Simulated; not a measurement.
FeS₂ (marcasite type, space group Pnnm)

```xyz
6
Lattice="4.3673 0.0000 0.0000 0.0000 5.3331 0.0000 0.0000 0.0000 3.3445" Properties=species:S:1:pos:R:3 pbc="T T T"
Fe     0.0000     0.0000     0.0000
Fe     2.1837     2.6666     1.6722
S      0.9047     1.9968     0.0000
S      3.0883     0.6698     1.6722
S      1.2790     4.6634     1.6722
S      3.4626     3.3363     0.0000
```

The slice is a (010) plane (indices of the conventional cell) through the point (0.500, 0.500, 0.500) (fractional), spanned by u = [001] and v = [100] in vectors of this cell: u (3.34 Å) and v (4.37 Å, at 90° to u). It covers one period; positions are fractions (u, v).

Method: PBEsol (plane waves to 420 eV, PAW, scalar-relativistic). k mesh 8×6×10. Inside the PAW spheres the values are not all-electron values, and peaks at nuclei hang on which shells count as valence. FeS2 is run without spin polarisation. FeS2 was relaxed with its symmetry unable to fall. Relaxed FeS2 has the space group of a phase filed in the COD or a table of measured cells, and wasn't matched to it further.

Q: Sketch the electrostatic potential energy of an electron, from the cell's mean on this plane as a map.

A: 
```
v \ u  0.00  0.13  0.27  0.40  0.53  0.67  0.80  0.93
-----  ----  ----  ----  ----  ----  ----  ----  ----
0.90      x     x  <3.0   5.0   4.5   4.7     x     x
0.75    5.8   6.5   3.4     x     x     x   6.1   6.1
0.60   10.9  10.1   5.8     x     x  <3.0   8.6  10.7
0.45   11.1  10.4   7.2  <3.0  <3.0   4.4   9.2  11.0
0.30    9.0   8.6   3.3     x     x     x   7.2   9.0
0.15      x     x   3.2  <3.0  <3.0   3.2  <3.0     x
0.00      x     x     x   7.6   8.2   5.3     x     x
```

Values: electrostatic potential energy of an electron, from the cell's mean, in eV. Points within 0.9 Å of a nucleus are blanked (x), as the pseudised field means little there. Values under 3 eV are set to 3. The zero, the cell's mean, hangs on the PAW cores.
